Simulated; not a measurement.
CoW:
```
CoW
1.0
    0.00000     2.40994     2.40994
    2.40994     0.00000     2.40994
    2.40994     2.40994     0.00000
Co W
1 1
Cartesian
  0.00000   0.00000   0.00000
  2.40994   2.40994   2.40994
```

Relaxed with PBEsol. Special points in fractions of this cell's reciprocal vectors: Γ (0.000, 0.000, 0.000); X (0.500, 0.000, 0.500); U (0.625, 0.250, 0.625); K (0.375, 0.375, 0.750); L (0.500, 0.500, 0.500); W (0.500, 0.250, 0.750).

Q: List the band energies nearest the Fermi level at these points for plane-wave PAW PBEsol with spin–orbit coupling.

A: In eV from the Fermi level; about four levels below and three above (degenerate sets whole), none deeper than 8.9 eV; points with the same levels are listed once.

```csv
k,below,above
Γ,-4.26 -4.26 -4.26 -4.26 -4.09 -4.09,1.64 1.64 1.64 1.64
X,-1.46 -1.46 -1.29 -1.29,1.42 1.42 1.72 1.72
U,-1.74 -1.74 -0.53 -0.53,0.30 0.30 0.82 0.82
L,-1.61 -1.61 -0.34 -0.34,1.10 1.10 1.42 1.42
W,-1.49 -1.49 -1.42 -1.42,0.13 0.13 0.24 0.24
```

Space group Fm-3m (rock salt). The start of the workflow was typed in or built on a structure type; neither database checked (COD, Materials Project) lists it. Whether it is the stable phase at ambient conditions was not checked. Symmetry was held in the PBEsol relaxation. At this level the phase is mechanically unstable. The workflow began spin-polarised and lost its moments. Its formation energy is positive at this level, so the cell may be metastable or incomplete.

Potentials: the earlier of the program's two PAW sets. The files were generated under PBE; for other functionals the program regenerates the frozen cores, and for LDA and PBEsol the local potential too.
